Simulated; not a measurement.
An input:

Input:
```yaml
crystal:
  lattice:
    - [0.0, 4.6097201776, 4.6097201776]
    - [4.6097201776, 0.0, 4.6097201776]
    - [4.6097201776, 4.6097201776, 0.0]
  atoms:
    - { symbol: Cs, position: [0.75, 0.75, 0.75] }
    - { symbol: Cs, position: [0.25, 0.25, 0.25] }
    - { symbol: Cs, position: [0.5, 0.5, 0.5] }
    - { symbol: Sb, position: [0.0, 0.0, 0.0] }
kpoints:
  mp_grid: { grid: [5, 5, 5] }
  band_path:
    path:
      - [[0.0, 0.0, 0.0], [0.5, 0.0, 0.5], [0.625, 0.25, 0.625]]  # Γ-X-U
      - [[0.375, 0.375, 0.75], [0.0, 0.0, 0.0], [0.5, 0.5, 0.5], [0.5, 0.25, 0.75], [0.5, 0.0, 0.5]]  # K-Γ-L-W-X
      - [VBM, CBM]
    npoints: 18
hamiltonian:
  xc: r2scan
  pseudopotentials: { kind: paw }
scf:
  n_extra_bands: 8
  convergence: { dr2_threshold: 0.0000000001 }
  occupations: { method: fixed }
checkpoint: { write: static.run }
output:
  forces: true
  stress: true
  eigenvalues: true
  cutoff_correction: 700 eV
  dos:
    e_range: [-15.0, 12.0]
    de: 0.05
    nscf_kmesh: { grid: [8, 8, 8] }
    projected: { site_lists: { cell: [Cs, Sb] } }
```

Problem. How many symmetry operations and irreducible k-points will the run report?

Solution. 48 operations, 10 of 125 k-points.

Problem. With a cutoff of 500 eV, how many plane waves at Γ?

Solution. 4957.

It took very roughly 80 core-seconds on shared server cores.

Space group Fm-3m. The first step of the workflow began from a Materials Project structure, measured or hypothetical; the Crystallography Open Database copy checked does not list it. Its standing as an ambient phase is unchecked. The r²SCAN relaxation kept the symmetry of its start; whether a distortion lowers the energy is not shown. Spin–orbit coupling is left out wherever it is not named.

Potentials: the later of the program's two PAW sets.

The program is a plane-wave DFT code.
